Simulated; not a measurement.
Input file for the program:

Input:
```yaml
crystal:
  lattice:
    - [0.0, 2.4480013624, 2.4480013624]
    - [2.4480013624, 0.0, 2.4480013624]
    - [2.4480013624, 2.4480013624, 0.0]
  atoms:
    - { symbol: Y, position: [0.0, 0.0, 0.0] }
    - { symbol: N, position: [0.5, 0.5, 0.5] }
kpoints:
  mp_grid: { grid: [10, 10, 10] }
hamiltonian:
  xc: r2scan
  pseudopotentials: { paw: { folder: ./paw }, kind: paw }
scf:
  occupations: { method: gaussian, width: 0.01 }
relax:
  f_tol: 0.01
  max_steps: 60
  cell: { stress_tol: 0.015 }
output: { eigenvalues: true }
```

Output (shortened):

```
Pseudopotential: Y, paw, valence charge 11
Pseudopotential: N, paw, valence charge 5
Functional definition: r2SCAN
Crystal: 2 atoms, lattice volume = 29.340 Å³
Basis set: ecut = 500 eV, 725 PW (Γ), exchange–correlation on 108×108×108 points (64 copies of the dense FFT grid, shifted against one another)
Bands: 12, of which v1, the nominal top of the filled ones, is band 8 counted from 1 (7 counted from 0)
Symmetry: 48 space group operations
Space group: Fm-3m (ITA 225), of the structure as read, at distance tolerance 3.1e-5 Å
k-points: 47 of 1000
SCF iter   1: F=—  HF=-4248.362075 eV  |F-HF|=—  |Δ(HF+E_count)|=         —  Δρ=5.27e-2  dr2=1.12e0  dr2_τ=1.77e-1  ethr=3.10e-3  ⟨swp⟩=5.9  Hψ=3004  notcnv=0
preconditioner: auto → none
SCF iter   2: F=—  HF=-4248.551992 eV  |F-HF|=—  |Δ(HF+E_count)|=   1.90e-1  Δρ=5.05e-2  dr2=5.64e-1  dr2_τ=1.11e-1  ethr=3.10e-3  ⟨swp⟩=2.0  Hψ=1316  notcnv=0
SCF iter   3: F=—  HF=-4248.481652 eV  |F-HF|=—  |Δ(HF+E_count)|=   7.03e-2  Δρ=1.75e-2  dr2=8.44e-2  dr2_τ=6.11e-3  ethr=3.10e-3  ⟨swp⟩=2.0  Hψ=902  notcnv=0
SCF iter   4: F=—  HF=-4248.496259 eV  |F-HF|=—  |Δ(HF+E_count)|=   1.46e-2  Δρ=3.27e-3  dr2=1.71e-3  dr2_τ=4.71e-4  ethr=5.27e-4  ⟨swp⟩=2.0  Hψ=896  notcnv=0
SCF iter   5: F=—  HF=-4248.496902 eV  |F-HF|=—  |Δ(HF+E_count)|=   6.42e-4  Δρ=7.47e-4  dr2=1.27e-4  dr2_τ=1.07e-5  ethr=1.07e-5  ⟨swp⟩=2.6  Hψ=982  notcnv=0
SCF iter   6: F=—  HF=-4248.496920 eV  |F-HF|=—  |Δ(HF+E_count)|=   1.80e-5  Δρ=2.01e-4  dr2=1.86e-5  dr2_τ=9.67e-7  ethr=7.96e-7  ⟨swp⟩=2.1  Hψ=853  notcnv=0
SCF iter   7: F=—  HF=-4248.496917 eV  |F-HF|=—  |Δ(HF+E_count)|=   2.60e-6  Δρ=6.03e-5  dr2=1.69e-6  dr2_τ=1.21e-8  ethr=1.16e-7  ⟨swp⟩=2.0  Hψ=640  notcnv=0
SCF iter   8: F=-4248.496917 eV  HF=-4248.496917 eV  |F-HF|=3.34e-8  |Δ(HF+E_count)|=   2.84e-7  Δρ=1.01e-5  dr2=4.69e-8  dr2_τ=4.76e-10  ethr=6.25e-10  ⟨swp⟩=3.4  Hψ=2111  notcnv=0
the search or the solves at the SCF's close seem to have found levels that the self-consistency loop had missed (the run counts 1) …
SCF 1 converged in 8 iterations: F = -4248.496917 eV  dr2 = 4.69e-8
relax step   1: F+E_penalty+E_count = -4248.49691691 eV  Δ(F+E_penalty+E_count) = +0.000e0 eV  max|allowed force component| = 0.0 eV/Å  Δτ_max = 0.0000 Å  P = -0.023 GPa  Ω = 29.340 Å³  (8 SCF iters, dr2 threshold 1.00e-7 eV, accepted)
Crystal: 2 atoms, lattice volume = 29.332 Å³
iter 1 solved again at ethr=3.85e-9 eV; its pass at ethr=3.10e-3 eV (dr2=6.16e-7 eV) is discarded
SCF iter   1: F=—  HF=-4248.496919 eV  |F-HF|=—  |Δ(HF+E_count)|=         —  Δρ=3.76e-5  dr2=5.36e-7  dr2_τ=1.05e-6  ethr=3.85e-9  ⟨swp⟩=1.1  Hψ=3534  notcnv=0
preconditioner: auto → none
SCF iter   2: F=—  HF=-4248.496921 eV  |F-HF|=—  |Δ(HF+E_count)|=   1.41e-6  Δρ=2.77e-5  dr2=2.23e-7  dr2_τ=5.16e-8  ethr=3.35e-9  ⟨swp⟩=2.6  Hψ=919  notcnv=0
SCF iter   3: F=—  HF=-4248.496921 eV  |F-HF|=—  |Δ(HF+E_count)|=   4.45e-8  Δρ=7.25e-6  dr2=1.72e-8  dr2_τ=1.25e-9  ethr=1.40e-9  ⟨swp⟩=2.0  Hψ=712  notcnv=0
SCF iter   4: F=—  HF=-4248.496921 eV  |F-HF|=—  |Δ(HF+E_count)|=   1.69e-9  Δρ=3.27e-6  dr2=3.35e-9  dr2_τ=2.72e-10  ethr=1.07e-10  ⟨swp⟩=2.0  Hψ=755  notcnv=0
SCF iter   5: F=-4248.496921 eV  HF=-4248.496921 eV  |F-HF|=1.68e-10  |Δ(HF+E_count)|=  4.51e-10  Δρ=9.20e-7  dr2=2.50e-10  dr2_τ=6.84e-12  ethr=8.18e-12  ⟨swp⟩=4.0  Hψ=1679  notcnv=0
SCF 2 converged in 5 iterations: F = -4248.496921 eV  dr2 = 2.50e-10
relax step   2: F+E_penalty+E_count = -4248.49692081 eV  Δ(F+E_penalty+E_count) = -3.898e-6 eV  max|allowed force component| = 0.0 eV/Å  Δτ_max = 0.0000 Å  P = +0.027 GPa  Ω = 29.332 Å³  energy of the carried Pulay correction = +3.998e-6 eV  (5 SCF iters, dr2 …
Crystal: 2 atoms, lattice volume = 29.336 Å³
iter 1 solved again at ethr=6.77e-10 eV; its pass at ethr=3.10e-3 eV (dr2=1.08e-7 eV) is discarded
SCF iter   1: F=—  HF=-4248.496919 eV  |F-HF|=—  |Δ(HF+E_count)|=         —  Δρ=1.64e-5  dr2=9.13e-8  dr2_τ=3.04e-7  ethr=6.77e-10  ⟨swp⟩=2.1  Hψ=3889  notcnv=0
preconditioner: auto → none
SCF iter   2: F=—  HF=-4248.496919 eV  |F-HF|=—  |Δ(HF+E_count)|=   4.05e-7  Δρ=1.02e-5  dr2=3.19e-8  dr2_τ=7.99e-9  ethr=5.71e-10  ⟨swp⟩=2.0  Hψ=935  notcnv=0
SCF iter   3: F=—  HF=-4248.496919 eV  |F-HF|=—  |Δ(HF+E_count)|=   6.10e-9  Δρ=3.24e-6  dr2=3.44e-9  dr2_τ=2.92e-10  ethr=1.99e-10  ⟨swp⟩=2.0  Hψ=716  notcnv=0
SCF iter   4: F=—  HF=-4248.496919 eV  |F-HF|=—  |Δ(HF+E_count)|=  4.73e-11  Δρ=1.33e-6  dr2=5.05e-10  dr2_τ=5.48e-11  ethr=2.15e-11  ⟨swp⟩=2.0  Hψ=752  notcnv=0
SCF iter   5: F=—  HF=-4248.496919 eV  |F-HF|=—  |Δ(HF+E_count)|=  5.73e-11  Δρ=4.13e-7  dr2=4.43e-11  dr2_τ=1.47e-12  ethr=3.16e-12  ⟨swp⟩=2.0  Hψ=660  notcnv=0
SCF iter   6: F=—  HF=-4248.496919 eV  |F-HF|=—  |Δ(HF+E_count)|=  2.73e-12  Δρ=9.60e-8  dr2=2.92e-12  dr2_τ=1.04e-13  ethr=1.00e-12  ⟨swp⟩=1.0  Hψ=564  notcnv=0
SCF iter   7: F=-4248.496919 eV  HF=-4248.496919 eV  |F-HF|=3.64e-12  |Δ(HF+E_count)|=  1.82e-12  Δρ=1.99e-8  dr2=1.31e-13  dr2_τ=5.89e-15  ethr=1.00e-12  ⟨swp⟩=4.9  Hψ=1934  notcnv=0
SCF 3 converged in 7 iterations: F = -4248.496919 eV  dr2 = 1.31e-13
relax step   3: F+E_penalty+E_count = -4248.49691903 eV  Δ(F+E_penalty+E_count) = -2.125e-6 eV  max|allowed force component| = 0.0 eV/Å  Δτ_max = 0.0000 Å  P = +0.000 GPa  Ω = 29.336 Å³  energy of the carried Pulay correction = +1.823e-6 eV  (7 SCF iters, accepted)
Crystal: 2 atoms, lattice volume = 29.336 Å³
iter 1 solved again at ethr=1.36e-7 eV; its pass at ethr=3.10e-3 eV (dr2=2.18e-5 eV) is discarded
SCF iter   1: F=—  HF=-4248.496917 eV  |F-HF|=—  |Δ(HF+E_count)|=         —  Δρ=6.50e-7  dr2=1.12e-10  dr2_τ=2.36e-11  ethr=1.36e-7  ⟨swp⟩=3.3  Hψ=4801  notcnv=0
preconditioner: auto → none
SCF iter   2: F=—  HF=-4248.496917 eV  |F-HF|=—  |Δ(HF+E_count)|=   2.93e-7  Δρ=9.49e-7  dr2=3.07e-10  dr2_τ=4.09e-11  ethr=1.00e-12  ⟨swp⟩=2.9  Hψ=1181  notcnv=0
SCF iter   3: F=—  HF=-4248.496917 eV  |F-HF|=—  |Δ(HF+E_count)|=  5.73e-11  Δρ=3.29e-7  dr2=3.00e-11  dr2_τ=4.88e-12  ethr=1.00e-12  ⟨swp⟩=2.0  Hψ=696  notcnv=0
SCF iter   4: F=—  HF=-4248.496917 eV  |F-HF|=—  |Δ(HF+E_count)|=  4.55e-12  Δρ=1.51e-7  dr2=5.63e-12  dr2_τ=7.67e-13  ethr=1.00e-12  ⟨swp⟩=1.0  Hψ=564  notcnv=0
SCF iter   5: F=-4248.496917 eV  HF=-4248.496917 eV  |F-HF|=1.82e-12  |Δ(HF+E_count)|=  1.82e-12  Δρ=2.74e-8  dr2=2.59e-13  dr2_τ=2.41e-14  ethr=1.00e-12  ⟨swp⟩=4.0  Hψ=2173  notcnv=0
SCF 4 converged in 5 iterations: F = -4248.496917 eV  dr2 = 2.59e-13
relax step   4: F+E_penalty+E_count = -4248.49691717 eV  Δ(F+E_penalty+E_count) = +1.861e-6 eV  max|allowed force component| = 0.0 eV/Å  Δτ_max = 0.0000 Å  P = +0.000 GPa  Ω = 29.336 Å³  stress off target by 1.43e-4 GPa  SCF on the basis re-selected at this …
basis re-selected at this cell: Δ(F+E_penalty+E_count) = +1.861e-6 eV, ΔP = +0.000 GPa vs the last step
the relaxation is at rest under the 48 symmetry operations that the run kept from its start: a minimum is not shown …
SCF converged after 5 iterations
Stability not checked: this state was not tested for a lower state beside it, because too few of the mixer's solves of this state at the end of the SCF gave a …
Free energy (F): -4248.496917 eV
Harris-Foulkes:  -4248.496917 eV  (|F-HF|=1.82e-12)
Internal energy: -4248.496917 eV  (E = F + TS)
E sigma→0 (E₀):  -4248.496917 eV
Fermi energy:    12.120704 eV
--- Per-component energies (eV) ---
  E_band       = -61.090767
  E_kinetic    = 446.543126
  E_local      = -581.461761  (includes V_loc(G=0)·N_el)
  E_nonlocal   = 59.750678
  E_hartree    = 183.289690
  E_xc         = -235.284621
  E_vxc        = -316.631820  (∫ρ·V_xc dr)
  E_paw        = -2960.450653  (= ΣΔE_a)
  E_vpaw       = -53.209345  (= ΣTr[D̂ρ^β])
  E_aug_tail   = 0.000002  (compensation charges beyond the density's cutoff)
  E_vtau       = 17.338981  (kinetic-family band-sum trace: ∫τ·v_τ [+ j·A + Jᵃ·Aᵃ] dr)
  E_ewald      = -1160.699860
  E_core_change = -0.183517  (= ΣΔE_core)
  E_smearing   =  0.000000  (= −TS)
  E_closure    = 0.000000  (closes the sum)
  Σ components = -4248.496917   (vs F -4248.496917, Δ=0.00e0)
  [band-id]    e_kinetic+e_local+e_nonlocal+2·e_hartree+e_vxc+e_vpaw+e_augmentation_tail+e_vtau = -61.090761   (vs E_band -61.090767, Δ=6.19e-6)
--- Forces (eV/Å), atoms counted from 1 ---
  atom   1  Y      0.00000000     0.00000000     0.00000000
  atom   2  N      0.00000000     0.00000000     0.00000000
  max |Σ_I F_I| component: 0.0 eV/Å
--- Stress (GPa, compression-positive) ---
        0.000143       0.000000       0.000000
        0.000000       0.000143       0.000000
        0.000000       0.000000       0.000143
  P = ⅓ Tr σ = 0.0001 GPa (0.001 kbar)
--- Band table (eV; the first three rows and the last of 47) ---
  k-point 0: bands = ["-30.3777", "-9.3663", "-9.3663", "-9.3663", "-1.8258", "11.8314", "11.8314", "11.8314", "15.3829", "15.3829", "15.3829", "16.6509"]
  k-point 1: bands = ["-30.3664", "-9.4923", "-9.3739", "-9.3739", "-1.6531", "11.2283", "11.4929", "11.4929", "15.4692", "15.6317", "15.6317", "17.2216"]
  k-point 2: bands = ["-30.3366", "-9.8018", "-9.3936", "-9.3936", "-1.2138", "10.0331", "10.7968", "10.7968", "15.7169", "16.2960", "16.2960", "18.4546"]
  k-point 46: bands = ["-30.2193", "-10.0262", "-9.8686", "-9.7749", "-1.0020", "9.8011", "10.2548", "10.4051", "15.2575", "17.3118", "19.5825", "20.1929"]
--- Relaxed structure (3 steps of the walk, 2 accepted, 1 SCFs on fresh bases) ---
  F+E_penalty+E_count = -4248.49691717 eV   max|allowed force component| = 0.0 eV/Å   (the final SCF, on the basis selected at the relaxed cell)
  cell:  # Å, volume = 29.3364 Å³
    - [0.0, 2.447891892822665, 2.447891892822665]
    - [2.447891892822665, 0.0, 2.447891892822665]
    - [2.447891892822665, 2.447891892822665, 0.0]
  atoms:
    - { symbol: Y, position: [4.844747279315935e-48, -5.590093014595309e-48, -3.354055808757186e-48] }
    - { symbol: N, position: [0.5, 0.5, 0.5] }
```

Cost: around 11 core-seconds (rough) on shared cores.

The cell was relaxed with r²SCAN under the symmetry of its start. The run is not spin-polarised. Spin–orbit coupling is left out wherever it is not named.

Potentials: the earlier of the program's two PAW sets. The files were generated under PBE; for other functionals the program regenerates the frozen cores, and for LDA and PBEsol the local potential too.

The program is a plane-wave DFT code.
